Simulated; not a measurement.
All numbers below come from DFT PBE, scalar-relativistic, plane waves, PAW.

Settings: cutoff 420 eV, Γ-centred mesh 16×16×16 on the computed 3-atom cell, Gaussian smearing of 0.10 eV; no spin polarisation.

Structure with the computed forces (eV/Å) in the last three columns:

```xyz
3
Lattice="-1.6583 1.6158 4.3293 1.6583 -1.6158 4.3293 1.6216 1.5791 -4.3293" Properties=species:S:1:pos:R:3:forces:R:3 pbc="T T T" pressure_GPa=-16.60
Al    0.0000    0.0000    5.9146    0.0000    0.0000   -1.9960
Si    0.0000    0.0000    2.8314    0.0000    0.0000    2.3140
Re    0.0000    0.0000    8.5714    0.0000    0.0000   -0.3180
```

Stress tensor (GPa, compression positive):

```
-12.39   2.70   0.00
  2.70  -7.23   0.00
  0.00   0.00 -30.18
```

Spin–orbit coupling is left out, which can shift energies with elements as heavy as these.

The PBE single point behind this (3 atoms in its input) needed 33 s of wall time on one thread (processor not recorded). The program was a development build.
